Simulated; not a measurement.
BeCl2 in space group Ibam (No. 72; Be on 4a, Cl on 8j), PBE (plane waves, PAW). The conduction-band minimum lies at Γ, with 1 equivalent valley. Second derivatives d²E/dk² of the lowest band at one valley (eV·Å²), along Cartesian directions:

| direction | d²E/dk² |
|---|---|
| [100] | 14.32 |
| [010] | 14.53 |
| [001] | 15.10 |
| [110] | 14.42 |
| [101] | 14.71 |
| [011] | 14.81 |

Problem. Find the principal effective masses, the density-of-states mass and the conductivity mass.

Solution. Off-diagonal terms follow from H_xy = H[110] − (H_xx + H_yy)/2, and m*/mₑ = 7.620 eV·Å² over each eigenvalue: 0.50, 0.52, 0.53. One valley's DOS mass (m₁m₂m₃)^(1/3) = 0.52, conductivity mass 3/(Σ 1/mᵢ) = 0.52 mₑ.

Problem. What effective density of states Nc follows at 300 K for parabolic valleys?

Solution. Nc = 2.509e19 × 1 × (0.52)^(3/2) ≈ 9.4e18 cm⁻³.

The workflow started from a Materials Project entry (that database holds measured and hypothetical structures alike); the Crystallography Open Database files this formula in space group No. 72, but the cells were not matched. Its standing as an ambient phase is unchecked. The PBE relaxation kept the symmetry of its start; whether a distortion lowers the energy is not shown. The volume lies over 15 % above that of the usual cell of this phase: another minimum, or an error of the functional. A crystal of weakly bound chains computed without a dispersion correction: the cell and the soft elastic constants depend strongly on that.

Potentials: the later of the program's two PAW sets.

Edges and masses are those of Kohn–Sham bands, whose gap is no quasiparticle gap.
